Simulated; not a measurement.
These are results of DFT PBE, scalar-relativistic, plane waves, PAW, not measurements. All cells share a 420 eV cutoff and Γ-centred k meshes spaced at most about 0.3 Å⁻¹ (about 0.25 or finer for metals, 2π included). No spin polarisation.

Temperature and zero-point effects are left out.

Compare these two cells of SnIr₂, each relaxed at this level.

A.

```
CELL_PARAMETERS angstrom
-2.61527 2.61527 4.01891
2.61527 -2.61527 4.01891
2.61527 2.61527 -4.01891
ATOMIC_POSITIONS crystal
Sn 0.25000 0.25000 0.00000
Sn 0.75000 0.75000 0.00000
Ir 0.67924 0.17924 0.85848
Ir 0.17924 0.32076 0.50000
Ir 0.32076 0.82076 0.14152
Ir 0.82076 0.67924 0.50000
```

B.

```
CELL_PARAMETERS angstrom
4.44528 0.00000 0.00000
-2.22264 3.84972 0.00000
0.00000 0.00000 3.02612
ATOMIC_POSITIONS crystal
Sn 0.00000 0.00000 0.00000
Ir 0.33333 0.66667 0.50000
Ir 0.66667 0.33333 0.50000
```

Problem. Which is lower in energy, and by how much?

Solution. A is lower, by 280 meV/atom. A has space group I4/mcm (No. 140), 18.3 Å³/atom and no gap on its mesh; B has space group P6/mmm (No. 191), 17.3 Å³/atom and no gap. Counting all near atoms (those within 1.25 times the shortest distance at each site; a plus sign parts nearer from farther groups), A has Sn 8, Ir 9 and B has Sn 14, Ir 3+8. The lower one is the more open, so pressure narrows the difference. Even the lower one lies +0.08 eV/atom against the reference forms of the elements (uncorrected), so neither is stable at this level. Both come from invented guesses.

These runs have no spin–orbit coupling, which can matter for Ir. Cells relaxed within their symmetry can be saddle points.
